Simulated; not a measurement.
Input and command of a calculation (plane waves; scalar-relativistic PAW potentials unless the input names others):

```yaml
crystal:
  lattice:
    - [5.4849029294, 0.0, 0.0]
    - [-2.7424514647, 4.7500652742, 0.0]
    - [0.0, 0.0, 3.2024710342]
  atoms:
    - { symbol: Na, position: [0.3333333333, 0.6666666667, 0.0] }
    - { symbol: Na, position: [0.6666666667, 0.3333333333, 0.0] }
    - { symbol: Bi, position: [0.0, 0.0, 0.0] }
    - { symbol: O, position: [0.5, 0.0, 0.5] }
    - { symbol: O, position: [0.5, 0.5, 0.5] }
    - { symbol: O, position: [0.0, 0.5, 0.5] }
basis:
  ecutwfc: 420
  xc_grid: 2
kpoints:
  mp_grid: { grid: [12, 12, 12] }
hamiltonian:
  xc: pbe
scf:
  occupations: { method: gaussian, width: 0.1 }
output:
  forces: true
  eigenvalues: true
  stress: true
```

```bash
dft run input.yaml --threads 1 --pin off --max-ram 2560MiB --backend cpu --events-out ev --progress --plain --runs-dir out
```

Abridged log:
```
Basis set: ecut = 420 eV, 1637 PW (Γ), exchange–correlation on 80×80×48 points (8 copies of the dense FFT grid, shifted against one another)
Bands: 32, of which v1, the nominal top of the filled ones, is band 26 counted from 1 (25 counted from 0)
Symmetry: 24 space group operations
k-points: 133 of 1728
SCF iter   1: F=—  HF=-17065.465759 eV  |F-HF|=—  |Δ(HF+E_count)|=         —  Δρ=6.56e-3  dr2=3.47e-2  ethr=1.77e-3  ⟨swp⟩=7.5  Hψ=19283  notcnv=0
SCF iter   2: F=—  HF=-17065.460822 eV  |F-HF|=—  |Δ(HF+E_count)|=   4.94e-3  Δρ=3.10e-3  dr2=1.09e-2  ethr=6.80e-5  ⟨swp⟩=1.0  Hψ=5325  notcnv=0  defer=1
SCF iter   3: F=—  HF=-17065.459059 eV  |F-HF|=—  |Δ(HF+E_count)|=   1.76e-3  Δρ=7.12e-4  dr2=8.00e-4  ethr=2.14e-5  ⟨swp⟩=1.5  Hψ=4153  notcnv=0  defer=2
SCF iter   4: F=—  HF=-17065.458924 eV  |F-HF|=—  |Δ(HF+E_count)|=   1.35e-4  Δρ=1.99e-4  dr2=3.72e-5  ethr=1.57e-6  ⟨swp⟩=2.2  Hψ=6595  notcnv=0  defer=3
SCF iter   5: F=—  HF=-17065.458794 eV  |F-HF|=—  |Δ(HF+E_count)|=   1.30e-4  Δρ=8.21e-5  dr2=5.59e-6  ethr=7.29e-8  ⟨swp⟩=2.0  Hψ=6748  notcnv=0  defer=3
SCF iter   6: F=—  HF=-17065.458795 eV  |F-HF|=—  |Δ(HF+E_count)|=   1.52e-6  Δρ=1.91e-5  dr2=4.34e-7  ethr=1.10e-8  ⟨swp⟩=2.5  Hψ=7317  notcnv=0  defer=3
SCF iter   7: F=-17065.458795 eV  HF=-17065.458795 eV  |F-HF|=3.98e-8  |Δ(HF+E_count)|=   8.80e-8  Δρ=6.18e-6  dr2=8.23e-8  ethr=1.96e-10  ⟨swp⟩=10.3  Hψ=19798  notcnv=0
SCF 1 converged in 7 iterations: F = -17065.458795 eV  dr2 = 8.23e-8
SCF converged after 7 iterations
Free energy (F): -17065.458795 eV
Harris-Foulkes:  -17065.458795 eV  (|F-HF|=3.98e-8)
Internal energy: -17065.416314 eV  (E = F + TS)
E sigma→0 (E₀):  -17065.437555 eV
Entropy (-TS):   -0.042481 eV (-7.080 meV/atom)
Fermi energy:    6.922994 eV
--- Forces (eV/Å), atoms counted from 1 ---
  atom   1  Na     0.00000000     0.00000000     0.00000000
  atom   2  Na     0.00000000     0.00000000     0.00000000
  atom   3  Bi     0.00000000     0.00000000     0.00000000
  atom   4  O      0.00000000     0.00000000     0.00000000
  atom   5  O      0.00000000     0.00000000     0.00000000
  atom   6  O      0.00000000     0.00000000     0.00000000
--- Stress (GPa, compression-positive) ---
        0.015398       0.000000       0.000000
        0.000000       0.015398       0.000000
        0.000000       0.000000      -0.005029
  P = ⅓ Tr σ = 0.0086 GPa (0.086 kbar)
```

Apart from outputs, empty bands and the relaxation, which only the reference makes, the input differs from a reference run on usual settings in basis.xc_grid: not typed → 2. The reference, at the same geometry, ended its own course with pressure 0.01 GPa, largest force 0.000 eV/Å, no gap on the mesh. This run converged in 7 SCF iterations with an energy at zero smearing within 0.01 meV/atom of the reference's, pressure 0.01 GPa, largest force 0.000 eV/Å, no gap on the mesh.

The run took 18 s on 1 thread of Arm Neoverse V1 (shared host), peak memory 0.51 GiB.